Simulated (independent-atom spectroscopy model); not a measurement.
**KV₅Se₈: electron backscattering and penetration**

Material: KV₅Se₈, density 5.148 g/cm³ (from a DFT-relaxed cell). Monte Carlo simulation with 6000 electron tracks, free-atom Dirac elastic cross sections and the Joy-Luo stopping power; no straggling, secondaries or channelling.

Beam tilt 70° from the normal.

```tsv
beam (keV)	backscatter coefficient	mean exit energy / beam energy	depth holding 99 % of tracks (nm)	median deposition depth (nm)	radius holding 90 % of exits (nm)
10	0.60	0.81	510	120	320
15	0.58	0.82	990	250	610
30	0.60	0.83	3100	800	1900
```

Run: 1.3 s of CPU time on 1 thread of Intel(R) Xeon(R) Processor @ 2.60GHz (shared host), peak memory 0.87 GiB.
